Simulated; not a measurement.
An input (plane waves, PAW) for RaSi3 (AuCu3-type structure) that has something wrong with it:

```yaml
crystal:
  lattice:
    - [4.5461040409, 0.0, 0.0]
    - [0.0, 4.5461040409, 0.0]
    - [0.0, 0.0, 4.5461040409]
  atoms:
    - { symbol: Ra, position: [0.0, 0.0, 0.0] }
    - { symbol: Si, position: [0.0, 0.5, 0.5] }
    - { symbol: Si, position: [0.5, 0.5, 0.0] }
    - { symbol: Si, position: [0.5, 0.0, 0.5] }
basis:
  ecutwfc: 600
  ecutrho_ratio: 5
kpoints:
  mp_grid: { grid: [8, 8, 8] }
hamiltonian:
  xc: pbesol
scf:
  occupations: { method: fixed }
  max_iter: 60
output:
  forces: true
  stress: true
```

Launched as:
```sh
dft run input.yaml --threads 4 --pin off --max-ram 4096MiB --backend cpu --events-out ev --progress --plain --runs-dir out
```

What the program printed:

SCF trace (energy estimate counted from the last row):
```tsv
iteration	ΔE (eV)	density residual (eV)
1	-0.978	2.61e0
2	-0.275	7.28e-1
3	9.6e-04	2.74e-3
4	-1.3e-05	1.62e-4
5	-6.0e-06	4.18e-6
6	0.000	1.69e-7
7	0.000	3.50e-9
```

```
SCF 1 converged in 7 iterations: F = -17047.824044 eV  dr2 = 3.50e-9
SCF converged after 7 iterations
Free energy (F): -17047.824044 eV
E sigma→0 (E₀):  -17047.824044 eV
Fermi energy:    10.750841 eV
--- Forces (eV/Å), atoms counted from 1 ---
  atom   1  Ra     0.00000000     0.00000000     0.00000000
  atom   2  Si     0.00000000     0.00000000     0.00000000
  atom   3  Si     0.00000000     0.00000000     0.00000000
  atom   4  Si     0.00000000     0.00000000     0.00000000
--- Stress (GPa, compression-positive) ---
       -0.042956       0.000000       0.000000
        0.000000      -0.042956       0.000000
        0.000000       0.000000      -0.042956
  P = ⅓ Tr σ = -0.0430 GPa (-0.430 kbar)
```

Task: What is wrong with it?

Result: Fixed occupations whatever the gap. Against the sound input: scf.occupations: {"method": "gaussian", "width": 0.05} → {"method": "fixed"} (the cap on iterations is only a precaution).

The run converged all the same; its warnings (band overlap at count, metallic iterate, unresolved pair at count) point to the fault. Its energy lies 13 meV/atom from the sound one. Cost: 2.7 s on 4 threads of Arm Neoverse V1 (shared host), peak memory 0.61 GiB. The run before the change (PBEsol, 600 eV, 8×8×8 mesh) gave:

| run | P (GPa) | gap on the mesh (eV) | cell moment (μB) | largest force component (eV/Å) |
| --- | --- | --- | --- | --- |
| sound | 0.0 | metal | – | 0.000 |
| spoiled | 0.0 | metal | – | 0.000 |

The structure was built from a prototype; whether the compound forms in it isn't claimed.
